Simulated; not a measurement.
Sn:
```
CELL_PARAMETERS angstrom
     -4.03380     4.03380     4.03380
      4.03380    -4.03380     4.03380
      4.03380     4.03380    -4.03380
ATOMIC_POSITIONS crystal
  Sn 0.50000 0.75000 0.25000
  Sn 0.25000 0.50000 0.75000
  Sn 0.75000 0.50000 0.25000
  Sn 0.50000 0.25000 0.75000
  Sn 0.25000 0.75000 0.50000
  Sn 0.75000 0.25000 0.50000
```

Relaxed with PBEsol. Special points in fractions of this cell's reciprocal vectors: Γ (0.000, 0.000, 0.000); H (0.500, -0.500, 0.500); N (0.000, 0.000, 0.500); P (0.250, 0.250, 0.250).

Task: List the band energies nearest the Fermi level at these points for DFT-PBEsol with spin–orbit coupling with PAW potentials.

Result: In eV from the Fermi level; about four levels below and three above (degenerate sets whole), none deeper than 8.9 eV; points with the same levels are listed once.

```csv
k,below,above
Γ,-1.76 -1.76 -1.76 -1.76 -1.62 -1.62,1.10 1.10 1.10 1.10
H,-1.02 -1.02 -0.51 -0.51,0.04 0.04 0.04 0.04
N,-1.12 -1.12 -0.66 -0.66,0.78 0.78 1.24 1.24
P,-1.49 -1.49 -1.49 -1.49,1.77 1.77 1.77 1.77
```

Space group Im-3m. The start of the workflow was typed in or built on a structure type; the Crystallography Open Database copy checked does not list it. It is not the phase usual at ambient conditions (space group No. 141). The cell was relaxed with PBEsol under the symmetry of its start; whether a distortion lowers the energy is not shown. The volume moved by 32 % from the start of the relaxation. The Fermi level of a semimetal is unsure by some 0.05 eV on such meshes.

Potentials: the earlier of the program's two PAW sets. The files were generated under PBE; for other functionals the program regenerates the frozen cores, and for LDA and PBEsol the local potential too.
